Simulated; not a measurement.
Ni2P:
```
CELL_PARAMETERS angstrom
      5.80474     0.00000     0.00000
     -2.90237     5.02705     0.00000
      0.00000     0.00000     3.31744
ATOMIC_POSITIONS crystal
  Ni 0.60035 0.00000 0.50000
  Ni 0.39965 0.39965 0.50000
  Ni 0.00000 0.60035 0.50000
  Ni 0.74047 0.74047 0.00000
  Ni 0.00000 0.25953 0.00000
  Ni 0.25953 0.00000 0.00000
  P  0.33333 0.66667 0.00000
  P  0.66667 0.33333 0.00000
  P  0.00000 0.00000 0.50000
```

Relaxed with PBEsol. Special points in fractions of this cell's reciprocal vectors: Γ (0.000, 0.000, 0.000); M (0.500, 0.000, 0.000); K (0.333, 0.333, 0.000); A (0.000, 0.000, 0.500); L (0.500, 0.000, 0.500); H (0.333, 0.333, 0.500).

**Question.** List the band energies nearest the Fermi level at these points for plane-wave PAW PBEsol.

**Answer.** In eV from the Fermi level; about four levels below and three above (degenerate sets whole), none deeper than 8.9 eV; points with the same levels are listed once.

```tsv
k	below	above
Γ	-1.53 -1.53 -1.35 -1.22 -1.22	2.50 2.50 2.58
M	-1.38 -1.27 -1.04 -0.29	0.56 0.78 0.85
K	-1.42 -1.42 -1.37 -1.37 -1.12	0.32 0.72 0.72
A	-0.85 -0.85 -0.48 -0.35 -0.27	0.12 0.65 0.65
L	-1.43 -1.39 -1.31 -0.15	0.09 0.62 1.18
H	-1.45 -1.45 -1.43 -1.37 -1.37	0.11 0.44 0.44
```

Space group P-62m. The workflow started from a Materials Project entry (that database holds measured and hypothetical structures alike); the Crystallography Open Database files this formula in space group No. 189, but the cells were not matched. Its standing as an ambient phase is unchecked. The PBEsol relaxation kept the symmetry of its start; its stability against distortions is not shown here. No spin polarisation was allowed.

Potentials: the later of the program's two PAW sets.
